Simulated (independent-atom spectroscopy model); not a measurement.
## CsLuS₂: calculated X-ray and electron spectroscopy data

Density 5.584 g/cm³ (from a DFT-relaxed cell); formula mass 372 g/mol; mass fractions Cs 35.7 %, Lu 47.0 %, S 17.2 %.

**Photon attenuation.** Calculated by the mixture rule from the Elam, Ravel and Sieber tables (narrow beam).

```tsv
hν (keV)	μ/ρ (cm²/g)	half-value layer (mm)	photo (%)	coherent (%)	incoherent (%)
1.81	2816	0.000441	99.7	0.3	0.0
4.81	412.9	0.00301	98.6	1.3	0.0
8.048	199.2	0.00623	98.0	1.9	0.0
10	176.7	0.00703	98.2	1.8	0.0
17.48	55.47	0.0224	96.8	3.1	0.2
20	38.91	0.0319	96.1	3.7	0.2
50	7.370	0.168	93.2	5.3	1.5
268	0.2755	4.51	59.4	7.6	33.0
356	0.1720	7.22	44.8	7.1	48.1
661.7	0.08547	14.5	19.7	4.3	76.0
```

**Electron mean free paths.** Calculated: TPP-2M for λ, Dirac partial waves of free atoms for elastic scattering, and the effective attenuation length L = λ(1 − 0.738 ω), ω being the single-scattering albedo. The TPP-2M gap parameter is set to 0, which shortens the paths if the solid is an insulator. Both formulas are extrapolated above 2 keV.

TPP-2M valence count per formula unit: 22; free-electron plasmon energy 16.5 eV.

| energy (eV) | inelastic λ (nm) | elastic (nm) | transport (nm) | albedo | attenuation length (nm) |
| --- | --- | --- | --- | --- | --- |
| 235 | 0.791 | 0.559 | 2.20 | 0.264 | 0.636 |
| 300 | 0.918 | 0.630 | 2.52 | 0.267 | 0.737 |
| 408 | 1.12 | 0.736 | 3.14 | 0.264 | 0.905 |
| 700 | 1.65 | 0.975 | 4.80 | 0.256 | 1.34 |
| 1200 | 2.48 | 1.31 | 8.43 | 0.227 | 2.06 |
| 1400 | 2.79 | 1.43 | 10.0 | 0.218 | 2.34 |
| 5000 | 7.81 | 3.09 | 53.0 | 0.128 | 7.07 |
| 10000 | 14.0 | 4.86 | 146 | 0.087 | 13.1 |

**Photoelectron survey.** Simulated survey. Each area is atoms × Dirac-Hartree-Slater cross section × dipole angular factor (unpolarised light) × TPP-2M mean free path, with flat transmission and tabulated elemental binding energies, so there are no chemical shifts. The TPP-2M gap parameter is set to 0, which shortens the paths if the solid is an insulator. Listed are full shells bound by more than 14 eV, with kinetic energy above 150 eV and area above 1 % of the strongest (a doublet is listed only if both partners pass the cuts on binding and kinetic energy, and then whole if its stronger partner passes 1 %); Auger lines and the 2s levels of N, O and F are left out, and shallow levels are bands in real solids.

Conditions: photon energy 1486.7 eV, 90° between source and analyser.

```csv
binding energy (eV),assignment,relative intensity
22.7,Cs 5s,1.5
26.7,Lu 5p3/2,4.9
33.6,Lu 5p1/2,2.3
57.3,Lu 5s,2.6
77.5,Cs 4d5/2,21.8
79.8,Cs 4d3/2,15.2
161.3,Cs 4p3/2,18.4
162.5,S 2p3/2,14.3
163.6,S 2p1/2,7.3
172.4,Cs 4p1/2,9.0
196.3,Lu 4d5/2,55.4
206.1,Lu 4d3/2,38.0
230.9,S 2s,20.9
232.3,Cs 4s,7.8
359.2,Lu 4p3/2,29.7
412.4,Lu 4p1/2,12.2
506.8,Lu 4s,10.4
726.6,Cs 3d5/2,100.0
740.5,Cs 3d3/2,68.0
1003.0,Cs 3p3/2,37.7
1071.0,Cs 3p1/2,15.7
1211.0,Cs 3s,9.4
```

**X-ray optical constants.** Computed refractive index n = 1 − δ + iβ (Henke tables, independent atoms, no near-edge structure). The attenuation length counts photoabsorption alone, and no critical angle is given where β exceeds 0.3 δ.

```csv
hν (eV),δ,β,attenuation length (μm),critical angle (°)
91.84,7.904e-03,2.981e-02,0.0360,–
183.3,8.594e-03,7.352e-03,0.0732,–
277,5.049e-03,3.727e-03,0.0956,–
524.9,1.939e-03,9.070e-04,0.207,–
716,8.362e-04,3.860e-04,0.357,–
1290,4.232e-04,1.372e-04,0.557,–
4510.8,4.478e-05,6.014e-06,3.64,0.542
8047.8,1.455e-05,1.382e-06,8.87,0.309
17479.3,3.216e-06,1.764e-07,32.0,0.145
24100,1.686e-06,5.340e-08,76.7,0.105
27200,1.320e-06,3.391e-08,107,0.0931
```

The total electron density is 1.43 per Å³.
